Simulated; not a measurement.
BeO (wurtzite, space group No. 186) at seven volumes, DFT-HSE06 with PAW potentials, shape and atoms relaxed at each. One row is withheld.

```tsv
V (Å³/atom)	P (GPa)	gap on the k-mesh (eV)
6.195	25.58	10.75
6.399	15.81	10.35
6.604	7.34	9.98
6.808	0.00	9.64
7.012	?	?
7.216	-11.93	9.00
7.421	-16.75	8.70
```

### Question
Fit the shown pressures and predict the withheld one.

### Answer
P = (3/2)B₀(x^(7/2) − x^(5/2))[1 + (3/4)(B′ − 4)(x − 1)] with x = (V₀/V)^(2/3). Least squares on the six rows gives V₀ = 6.808 Å³/atom, B₀ = 228 GPa, B′ = 3.69. At V = 7.012, x = 0.9805 and P = -6.37 GPa. The run itself gave -6.38 GPa.

### Question
Do the same for the gap.

### Answer
A parabola in y = ln(V/V₀) gives E_g = 9.64 + (-11.3)y + (5)y² eV; at y = 0.0295 that is 9.31 eV. The run gave 9.31 eV.

Space group P6_3mc (wurtzite). The HSE06 relaxation kept the symmetry of its start.

Potentials: the later of the program's two PAW sets.
